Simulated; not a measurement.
W2N in space group P4/mmm (No. 123; W on 1a, W on 1d, N on 1c) at seven volumes, plane-wave PAW PBEsol, shape and atoms relaxed at each. One row is withheld.

```
V (Å³/atom)  P (GPa)
-----------  -------
11.013         42.67
11.376         26.07
11.739         11.97
12.102          0.00
12.465        -10.16
12.828        -18.78
13.191             ?
```

**Question.** Fit the shown pressures and predict the withheld one.

**Answer.** Third-order Birch–Murnaghan: P = (3/2)B₀(x^(7/2) − x^(5/2))[1 + (3/4)(B′ − 4)(x − 1)] with x = (V₀/V)^(2/3). Least squares on the six rows gives V₀ = 12.102 Å³/atom, B₀ = 367.0 GPa, B′ = 4.43. At V = 13.191, x = 0.9442 and P = -26.14 GPa. The run itself gave -26.09 GPa.

The cell is a constructed one: a structure type filled with these elements; neither database checked (COD, Materials Project) lists it. Its standing as an ambient phase is unchecked. The PBEsol relaxation kept the symmetry of its start; its stability against distortions is not shown here. The run is not spin-polarised. Scalar-relativistic: spin–orbit coupling is off unless named, which matters more the heavier the elements.

Potentials: the earlier of the program's two PAW sets. The files were generated under PBE; for other functionals the program regenerates the frozen cores, and for LDA and PBEsol the local potential too.
